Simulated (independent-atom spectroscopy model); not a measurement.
**X-ray reflectivity of GaAs / MgO**

Model calculation of the specular X-ray reflectivity by Parratt recursion with Névot-Croce roughness and Henke factors; no beam divergence or background; θ is the grazing angle of incidence, not 2θ. Photon energy 8047.8 eV; layers from the top.

```
layer  density (g/cm³)  thickness (nm)  roughness of its top (nm)
 GaAs             4.98            12.2                       0.29
  MgO             3.58       substrate                        0.1
```

(θ (°), log₁₀ R): (0.100, -0.01), (0.150, -0.02), (0.200, -0.02), (0.250, -0.04), (0.300, -0.38), (0.350, -0.83), (0.400, -1.35), (0.450, -1.83), (0.500, -2.07), (0.550, -2.11), (0.600, -2.19), (0.650, -2.36), (0.700, -2.60), (0.750, -2.88), (0.800, -3.05), (0.850, -3.06), (0.900, -3.05), (0.950, -3.09), (1.000, -3.22), (1.050, -3.43), (1.100, -3.65), (1.150, -3.76), (1.200, -3.73), (1.250, -3.69), (1.300, -3.71), (1.350, -3.82), (1.400, -4.01), (1.450, -4.22), (1.500, -4.32), (1.550, -4.27), (1.600, -4.20), (1.650, -4.20), (1.700, -4.29), (1.750, -4.46), (1.800, -4.68), (1.850, -4.80), (1.900, -4.74), (1.950, -4.65), (2.000, -4.63), (2.050, -4.70), (2.100, -4.86), (2.150, -5.08), (2.200, -5.24), (2.250, -5.18), (2.300, -5.06), (2.350, -5.01), (2.400, -5.06), (2.450, -5.21), (2.500, -5.45), (2.550, -5.65), (2.600, -5.61), (2.650, -5.46), (2.700, -5.38), (2.750, -5.40), (2.800, -5.54), (2.850, -5.78), (2.900, -6.04), (2.950, -6.04), (3.000, -5.86), (3.050, -5.73)

The reflectivity stays below one half from 0.3° on. Away from its ends the grid shows 6 minima deeper than 0.02 in log₁₀ R, and log₁₀ R is -5.7 at 3.05°.
